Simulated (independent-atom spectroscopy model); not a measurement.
## Na₈MgNi₂O₈: ion backscattering

Material: Na₈MgNi₂O₈, density 2.842 g/cm³ (from a DFT-relaxed cell). Simulated ion backscattering from a thin film (Rutherford cross sections with L'Ecuyer screening, mean atomic weights, no energy loss or resonances); ideal resolution, and atoms about as light as the ion give no peak.

Input settings:

```yaml
task: "rbs"
elements: ["Na", "Mg", "Ni", "O"]
counts: [8, 1, 2, 8]
density: 2.842   # g/cm^3
ion: "He"
ion_energy: 1.5   # MeV
scattering_angle: 170   # deg
```

Conditions: 1.5 MeV ⁴He ions, scattering angle 170°.

```tsv
energy (keV)	assignment	relative intensity	kinematic factor	cross section (b/sr)
544	O	29.1	0.3625	0.132
746	Na	58.9	0.4974	0.266
775	Mg	8.8	0.5170	0.318
1144	Ni	100.0	0.7625	1.81
```
